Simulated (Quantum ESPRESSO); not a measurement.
```xyz
6
Lattice="4.8135 0.0000 0.0000 0.0000 4.8135 0.0000 0.0000 0.0000 3.2054" Properties=species:S:1:pos:R:3 pbc="T T T"
Hf     0.0000     0.0000     0.0000
Hf     2.4068     2.4068     1.6027
O      0.9384     3.8751     1.6027
O      3.8751     0.9384     1.6027
O      3.3452     3.3452     0.0000
O      1.4683     1.4683     0.0000
```
The cell comes from the Materials Project (a computed structure). It is HfO2 in P4₂/mnm; whether this form has been observed was not checked. Stability against distortions was not tested. The run has no spin polarisation.

With PBE (a modified build of Quantum ESPRESSO; gradients by PAW reconstruction on its ground state; JTH PAW datasets, 22.5 Ha):

```tsv
quantity	PBE
Vzz O (a.u.)	-0.156
```

Cores are frozen. Against all-electron runs on small test molecules, this scheme's |Vzz| missed by −2 to +6 % on O. Hf had no test against all-electron runs. Spin–orbit coupling is left out, a limit on Hf. Static lattice: thermal averaging is not included.

What does the LDA, on its own JTH datasets and the same geometry, give?


```json
[
 {"quantity": "Vzz O (a.u.)", "LDA": "-0.127", "LDA − PBE": "+0.029"}
]
```
